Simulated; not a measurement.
**Question.** C in space group R-3m (No. 166; C on 6c, C on 6c, C on 6c) is relaxed with plane-wave PAW PBEsol. What lattice parameters of the conventional cell result?

**Answer.** a = 2.503 Å, c = 18.637 Å.

**Question.** Give the free coordinates with the occupied sites.

**Answer.** In one choice of origin and axes:

```json
[
 {"atom": "C", "site": "6c", "symmetry": "3m", "x": "0.0000", "y": "0.0000", "z": "0.2643"},
 {"atom": "C", "site": "6c", "symmetry": "3m", "x": "0.0000", "y": "0.0000", "z": "0.1807"},
 {"atom": "C", "site": "6c", "symmetry": "3m", "x": "0.0000", "y": "0.0000", "z": "0.0412"}
]
```

**Question.** Is it a metal or does it have a gap at this level?

**Answer.** A gap of 4.39 eV, indirect.

The start of the workflow was typed in or built on a structure type; the Crystallography Open Database files this formula in space group No. 166, but the cells were not matched. It is not the phase usual at ambient conditions (space group No. 194, 227). The PBEsol relaxation kept the symmetry of its start; its stability against distortions is not shown here.

Potentials: the earlier of the program's two PAW sets. The files were generated under PBE; for other functionals the program regenerates the frozen cores, and for LDA and PBEsol the local potential too.
